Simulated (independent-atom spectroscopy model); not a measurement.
**X-ray reflectivity of Pt / In / NbN / SrTiO₃ / GaAs**

Simulated: specular X-ray reflectivity by Parratt recursion with Névot-Croce roughness and Henke factors; no beam divergence or background; θ is the grazing angle of incidence, not 2θ. Photon energy 10000 eV; layers from the top.

```
 layer  density (g/cm³)  thickness (nm)  roughness of its top (nm)
    Pt            19.06            30.9                       0.55
    In             6.92            3.35                       0.27
   NbN             7.78            4.09                       0.36
SrTiO₃             5.06            46.2                       0.41
  GaAs             5.32       substrate                       0.97
```

```
θ (°)  log₁₀ R
 0.06    -0.01
 0.07    -0.01
 0.08    -0.01
 0.09    -0.01
  0.1    -0.02
 0.11    -0.02
 0.12    -0.02
 0.13    -0.02
 0.14    -0.02
 0.15    -0.02
 0.16    -0.03
 0.17    -0.03
 0.18    -0.03
 0.19    -0.03
  0.2    -0.03
 0.21    -0.04
 0.22    -0.04
 0.23    -0.04
 0.24    -0.04
 0.25    -0.04
 0.26    -0.05
 0.27    -0.05
 0.28    -0.05
 0.29    -0.06
  0.3    -0.06
 0.31    -0.06
 0.32    -0.07
 0.33    -0.07
 0.34    -0.08
 0.35    -0.09
 0.36    -0.09
 0.37    -0.10
 0.38    -0.11
 0.39    -0.12
  0.4    -0.14
 0.41    -0.16
 0.42    -0.20
 0.43    -0.26
 0.44    -0.36
 0.45    -0.50
 0.46    -0.59
 0.47    -0.63
 0.48    -0.77
 0.49    -1.00
  0.5    -1.10
 0.51    -1.00
 0.52    -0.94
 0.53    -1.00
 0.54    -1.19
 0.55    -1.50
 0.56    -1.65
 0.57    -1.48
 0.58    -1.31
 0.59    -1.25
  0.6    -1.31
 0.61    -1.49
 0.62    -1.78
 0.63    -2.08
 0.64    -2.03
 0.65    -1.78
```

The reflectivity stays below one half from 0.44° on. Away from its ends the grid shows 3 minima deeper than 0.02 in log₁₀ R, and log₁₀ R is -1.8 at 0.65°.
